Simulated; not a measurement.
# Two-dimensional strain map in SnAs

All numbers below come from DFT r2SCAN, scalar-relativistic, plane waves, PAW. Cutoff 500 eV, Γ-centred 14×14×14 k-points, Gaussian smearing of 0.15 eV. No spin polarisation. Energies are free energies at this smearing, counted from the undisturbed cell; pressure is positive in compression.

The starting cell (as given, not relaxed at this level; it stands at 2.8 GPa, and it needn't be the usual structure):

```yaml
crystal:
  lattice:
    - [0.00000, 2.84050, 2.84050]
    - [2.84050, 0.00000, 2.84050]
    - [2.84050, 2.84050, 0.00000]
  atoms:
    - { symbol: Sn, position: [0.00000, 0.00000, 0.00000] }
    - { symbol: As, position: [0.50000, 0.50000, 0.50000] }
```

The cell is strained by p along both x and y and by q along z, fractional coordinates fixed. Points are written (p, q).

Energy above the undisturbed cell in meV/atom (a dash: not computed):

```
 p \ q  -0.050  -0.025  0.000  0.025  0.050
-0.050   220.7   166.0  133.7  118.7  116.8
-0.025   114.8    66.4   41.5   33.3   37.5
 0.000    61.2    19.6    0.0   -2.2    7.8
 0.025    46.8    12.3   -1.8    0.5   15.5
 0.050    62.9    34.0   25.9   32.9   51.8
```

Pressure in GPa:

```
 p \ q  -0.050  -0.025  0.000  0.025  0.050
-0.050    21.3    17.5   14.4   11.8    9.8
-0.025    13.8    10.4    7.7    5.6    3.8
 0.000     8.2     5.2    2.8    0.9   -0.6
 0.025     4.0     1.3   -0.8   -2.5   -3.8
 0.050     0.8    -1.6   -3.5   -5.0   -6.1
```

Run times: 25 of the runs behind this (r2SCAN single point; inputs of 2 atoms) took 12 to 41 s of wall time each (median 25 s), on one thread of Arm Neoverse V1. Launch command: `dft run input.yaml --threads 1 --pin off --max-ram 2560MiB --backend cpu --events-out ev --progress --plain --runs-dir out`. The hosts were shared, so the times are rough. The program was a development build.
